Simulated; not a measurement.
AlN (rock salt, space group No. 225) at seven volumes, r²SCAN+D4 (plane waves, PAW), scaled uniformly. One row is withheld.

| V (Å³/atom) | P (GPa) | gap on the k-mesh (eV) |
|---|---|---|
| 7.417 | 31.84 | 5.80 |
| 7.661 | 19.61 | 5.87 |
| 7.906 | 9.07 | 5.93 |
| 8.150 | -0.03 | 5.61 |
| 8.395 | -7.87 | 5.31 |
| 8.639 | ? | ? |
| 8.884 | -20.48 | 4.76 |

Fit the shown pressures and predict the withheld one.

P = (3/2)B₀(x^(7/2) − x^(5/2))[1 + (3/4)(B′ − 4)(x − 1)] with x = (V₀/V)^(2/3). Least squares on the six rows gives V₀ = 8.150 Å³/atom, B₀ = 281 GPa, B′ = 3.92. At V = 8.639, x = 0.9619 and P = -14.61 GPa. The run itself gave -14.64 GPa.

Do the same for the gap.

A parabola in y = ln(V/V₀) gives E_g = 5.65 + (-6.6)y + (-48)y² eV; at y = 0.0583 that is 5.10 eV. The run gave 5.03 eV, so one smooth curve does not hold; the edges may move to other bands or points.

Space group Fm-3m (rock salt). This is a known high-pressure phase of the composition, relaxed here at zero pressure and then scaled, all without thermal motion. The r²SCAN+D4 relaxation started from a trigonal cell of the HgO type (space group No. 152) and ended in rock salt; whether a distortion lowers the energy is not shown. The volume moved by -38 % from the start of the relaxation.

Potentials: the earlier of the program's two PAW sets. The files were generated under PBE; for other functionals the program regenerates the frozen cores, and for LDA and PBEsol the local potential too.
